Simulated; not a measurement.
An elastic constant from a strain scan in KCa$_{3}$

Computed with DFT PBE, scalar-relativistic, plane waves, PAW. The runs took a 420 eV cutoff, a Γ-centred 12×12×12 mesh and Gaussian smearing (0.15 eV). No spin polarisation. Energies are free energies at this smearing, counted from the undisturbed cell; pressure is positive in compression.

Zero of the scan (relaxed at this level; it needn't be the usual structure):

```xyz
4
Lattice="-2.8644 2.8644 5.7711 2.8644 -2.8644 5.7711 2.8644 2.8644 -5.7711" Properties=species:S:1:pos:R:3 pbc="T T T"
K     0.0000    0.0000    0.0000
Ca    0.0000    2.8644    2.8856
Ca    2.8644    0.0000    2.8856
Ca    0.0000    0.0000    5.7711
```

The cell is strained by ε times the Voigt pattern (1, 0, 0, 0, 0, 0) (xx, yy, zz, yz, xz, xy; engineering shear) with fractional coordinates fixed. The cell holds 4 atoms in V0 = 189.40 Å³. The stress column is τ = (1/V0) dE/dε, got from the stress tensor σ (compression positive) at each point as −det(1 + εP) σ : P(1 + εP)⁻¹, with P the pattern as a tensor.

```
      ε  ΔE (meV/atom)  τ (GPa)
-0.0200          0.903   -0.296
-0.0100          0.240   -0.152
 0.0000          0.000   -0.011
 0.0050          0.036    0.059
 0.0150          0.416    0.198
 0.0200              ?        ?
```

Which combination of elastic constants does this scan measure, and how large is it?

For small ε, τ = τ0 + Kε with K = pᵀCp, which for this pattern is C11 in the Cartesian frame shown. The parabola through τ at ε = -0.0100, 0 and 0.0050 has slope K = 14.1 GPa at zero. The energies per cell, E = NΔE, of the same two points give K = 2[E(ε₊)/ε₊ − E(ε₋)/ε₋]/[(ε₊ − ε₋)V0] = 14.1 GPa, in agreement.

Predict the withheld row at ε = 0.0200 from the harmonic law, and compare.

ΔE = V0(τ0 ε + Kε²/2)/N = 0.768 meV/atom and τ = 0.27 GPa. The calculation gives 0.759 meV/atom and 0.27 GPa, a miss of 0.01 meV/atom at most, so the harmonic law still holds here.

In a metal these slopes depend on the k mesh and the smearing.

Cost: 6 runs of about 5.3 core-minutes in all, on Arm Neoverse V2 (shared hosts).